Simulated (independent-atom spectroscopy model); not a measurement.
Calculated from tabulated bound coherent scattering lengths (real part) and cross sections, with absorption scaled as 1/v; nuclear scattering only. The tabulated length and coherent cross section of Ho come from different measurements.

Q: Work out the neutron scattering length density of HoTaO₄ (density 9.261 g/cm³).

A: With a formula mass of 409.9 g/mol there are N = 0.01361 formula units per Å³; 1 fm = 10⁻⁵ Å.

```
element  atoms  b (fm)  atoms × b
     Ho      1   8.440       8.44
     Ta      1   6.910       6.91
      O      4   5.805      23.22
```

The sum is 38.57 fm, so ρ = NΣb = 5.25 × 10⁻⁶ Å⁻², and total reflection ends at q = 4√(πρ) = 0.0162 Å⁻¹.
